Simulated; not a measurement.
Problem. Each is relaxed and computed with an electronic-structure code at the r²SCAN level (PAW). Which is the only metal?
A) HfGeRu, P-62m (Hf on 3g, Ge on 2c, Ge on 1b, Ru on 3f)
B) As2Ru, Pnnm (As on 4g, Ru on 2a)
C) HfO2, P2_1/c (Hf on 4e, O on 4e, O on 4e)
D) HfSiO4, I4_1/amd (Hf on 4a, Si on 4b, O on 16h)

Solution. A, HfGeRu, P-62m (Hf on 3g, Ge on 2c, Ge on 1b, Ru on 3f). HfGeRu: metal; HfO2: gap 4.60 eV (indirect); As2Ru: gap 0.57 eV (indirect); HfSiO4: gap 6.00 eV (indirect). Standing as an ambient phase not checked: HfGeRu, P-62m (Hf on 3g, Ge on 2c, Ge on 1b, Ru on 3f); As2Ru, Pnnm (As on 4g, Ru on 2a). All cells were relaxed under the symmetry of their starts (and spin orders); stability against distortions was not tested throughout. Rows with no word on spin ran without spin polarisation. Scalar-relativistic: spin–orbit coupling is off unless named, which matters more the heavier the elements.

Potentials: the earlier of the program's two PAW sets. The files were generated under PBE; for other functionals the program regenerates the frozen cores, and for LDA and PBEsol the local potential too.
